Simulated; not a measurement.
Input:

LaSF:
```
LaSF
1.0
    4.05476     0.00000     0.00000
    0.00000     4.05476     0.00000
    0.00000     0.00000     6.97069
La S F
2 2 2
Cartesian
  0.00000   2.02738   5.36774
  2.02738   0.00000   1.60295
  2.02738   0.00000   4.54249
  0.00000   2.02738   2.42820
  2.02738   2.02738   0.00000
  0.00000   0.00000   0.00000
```

This is the r²SCAN-relaxed structure.

**Question.** All from plane-wave PAW r²SCAN, unless another level is named. Estimate the Bader charges.

**Answer.** La +2.10, S -1.27, F -0.83 e.

Space group P4/nmm. The workflow started from a Materials Project entry (that database holds measured and hypothetical structures alike); the Crystallography Open Database files this formula in space group No. 129, but the cells were not matched. Its standing as an ambient phase is unchecked. Symmetry was held in the r²SCAN relaxation; its stability against distortions is not shown here. Spin–orbit coupling is left out wherever it is not named.

Potentials: the later of the program's two PAW sets.
